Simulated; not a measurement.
AlP:
```yaml
crystal:
  lattice:
    - [3.82091, 0.00000, 0.00000]
    - [-1.91045, 3.30900, 0.00000]
    - [0.00000, 0.00000, 8.63292]
  atoms:
    - { symbol: Al, position: [0.00000, 0.49982, 0.66667] }
    - { symbol: Al, position: [0.50018, 0.50018, 0.00000] }
    - { symbol: Al, position: [0.49982, 0.00000, 0.33333] }
    - { symbol: P, position: [0.00000, 0.49989, 0.16667] }
    - { symbol: P, position: [0.50011, 0.50011, 0.50000] }
    - { symbol: P, position: [0.49989, 0.00000, 0.83333] }
```

Tensor components refer to the Cartesian frame of this cell.

Question: Give the proper piezoelectric stress tensor with relaxed ions from the unnamed program at the PBEsol level (PAW).

Answer: In C/m², rows x, y, z, Voigt columns; mesh uncertainty up to 0.00.
```
 0.00   0.00   0.00  -0.10   0.00   0.00
 0.00   0.00   0.00   0.00   0.10   0.00
 0.00   0.00   0.00   0.00   0.00   0.00
```

The elastic tensor of the same run (GPa):

```
 157  55.6  66.2   0.0   0.0   0.0
55.6   157  66.2   0.0   0.0   0.0
66.2  66.2   182   0.0   0.0   0.0
 0.0   0.0   0.0  50.0   0.0   0.0
 0.0   0.0   0.0   0.0  50.0   0.0
 0.0   0.0   0.0   0.0   0.0  50.8
```

Question: Convert to strain constants d = e·S.

Answer: In pC/N:
```
 0.0   0.0   0.0  -2.1   0.0   0.0
 0.0   0.0   0.0   0.0   2.1   0.0
 0.0   0.0   0.0   0.0   0.0   0.0
```

Space group P6_422. The start of the workflow was typed in or built on a structure type; neither database checked (COD, Materials Project) lists it. It is not the phase usual at ambient conditions (space group No. 216). The cell was relaxed with PBEsol under the symmetry of its start; of distortions, only those at the zone centre were tested.

Potentials: the earlier of the program's two PAW sets. The files were generated under PBE; for other functionals the program regenerates the frozen cores, and for LDA and PBEsol the local potential too.
